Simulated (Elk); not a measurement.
The cell is the one relaxed in the Materials Project (mp-1187978), not relaxed further here; entries there can be hypothetical.

A run on ZnCo: DFT, AM05, all-electron APW+lo, Dirac cores, scalar-relativistic bands (Elk 11.2.3 with local patches). The input:

```
tasks
  0
  110
  115
  15

xctype
  30

rgkmax
  8.0

gmaxvr
  16.0

lmaxapw
  10

lmaxo
  7

lmaxi
  3

nrmtscf
  2.0

nempty
  8

epspot
  1e-06

epsengy
  1e-05

maxscl
  120

hmaxvr
  6.0

lradstp
  4

swidth
  0.003

reducebf
  0.5

spinpol
  .true.

tforce
  .true.

sppath
  './'

avec
  4.92693894985 0.00000000000 0.00000000000
  -2.46346947491 4.26685429345 0.00000000000
  0.00000000000 0.00000000000 7.88333834876

atoms
  2
  'Zn.in'
  1
  0.666666666667 0.333333333333 0.000000000000   0.000 0.000 0.000
  'Co.in'
  1
  0.000000000000 0.000000000000 0.500000000000   0.000 0.000 -0.500

ngridk
  14 14 8
```

Sphere radii set in the species files: Co 2.23, Zn 2.23 bohr.

Messages:

```
Error(init0): requested spin-polarised run with spin-unpolarised
 exchange-correlation functional
```

Problem. Did this run give a result to trust?

Solution. No result was made: Error(init0): requested spin-polarised run with spin-unpolarised exchange-correlation functional.

Timing: the Elk run behind this (2 atoms in its input) lasted 0.03 s of wall time on one thread (processor not recorded).
